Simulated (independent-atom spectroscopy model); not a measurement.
Electron backscattering and penetration of MgTi₃V₅O₁₆

Material: MgTi₃V₅O₁₆, density 3.959 g/cm³ (from a DFT-relaxed cell). Simulated by single-scattering Monte Carlo in a thick homogeneous target (6000 tracks per energy, so values carry statistical noise): Dirac partial-wave elastic cross sections of free atoms and continuous slowing down by the Joy-Luo formula, without straggling or secondary electrons. Tracks are followed down to 3 % of the beam energy or 100 eV, whichever is larger.

Beam tilt 45° from the normal.

```
beam (keV)  backscatter coefficient  mean exit energy / beam energy  depth holding 99 % of tracks (nm)  median deposition depth (nm)  radius holding 90 % of exits (nm)
         2                     0.30                            0.66                                 47                            13                                 31
        15                     0.30                            0.68                               1300                           390                                890
        30                     0.30                            0.68                               4200                          1300                               2900
```

Run: 1.1 s of CPU time on 1 thread of Intel(R) Xeon(R) Processor @ 2.60GHz (shared host), peak memory 0.87 GiB.
